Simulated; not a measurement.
Migration of In in InP3

Theory: DFT PBE, scalar-relativistic, plane waves, PAW. Run with 420 eV cutoff, 4×4×4 k-mesh, Gaussian smearing of 0.10 eV, no spin polarisation.

Host crystal, relaxed:

```cif
data_structure
_symmetry_space_group_name_H-M 'P 1'
_symmetry_Int_Tables_number 1
_cell_length_a 5.5124
_cell_length_b 5.5124
_cell_length_c 5.5124
_cell_angle_alpha 86.064
_cell_angle_beta 86.064
_cell_angle_gamma 86.064
_cell_volume 166.37
loop_
_atom_site_label
_atom_site_type_symbol
_atom_site_fract_x
_atom_site_fract_y
_atom_site_fract_z
_atom_site_occupancy
In1 In 0.27125 0.27125 0.27125 1
In2 In 0.72875 0.72875 0.72875 1
P1 P 0.79799 0.24289 0.79799 1
P2 P 0.79799 0.79799 0.24289 1
P3 P 0.24289 0.79799 0.79799 1
P4 P 0.20201 0.75711 0.20201 1
P5 P 0.75711 0.20201 0.20201 1
P6 P 0.20201 0.20201 0.75711 1
```

In a supercell of 16 host sites, interstitial In hops to an equivalent place, moving 1.74 Å between the relaxed ends. Climbing-image nudged elastic band at fixed cell with images 0 (start) to 6 (end), the path measured over all atoms, converged to 0.05 eV/Å; the order of the saddle wasn't checked, and the small cell leaves errors of about a tenth of an eV.

Supercell rows in host cell vectors: 0 -1 1; 1 -1 0; 1 0 1. In was set at (0.000, 0.500, 0.500) of the host cell.

At the relaxed start In has 1 P at 2.45 Å, 2 P at 2.62 Å, 1 In at 2.73 Å, 1 P at 2.75 Å, 1 P at 2.76 Å, 1 In at 2.95 Å.

A cell with an odd number of electrons and no spin polarisation is a metal by construction and may be lower with spin.

Task: How high is the barrier, and where does the atom pass?

Result: 0.36 eV at image 3, where In has 4 P at 2.61 Å, 2 In at 2.80 Å, 2 P at 2.89 Å.

Cost: 1 run of about 46 core-minutes, on Arm Neoverse V1 (shared hosts).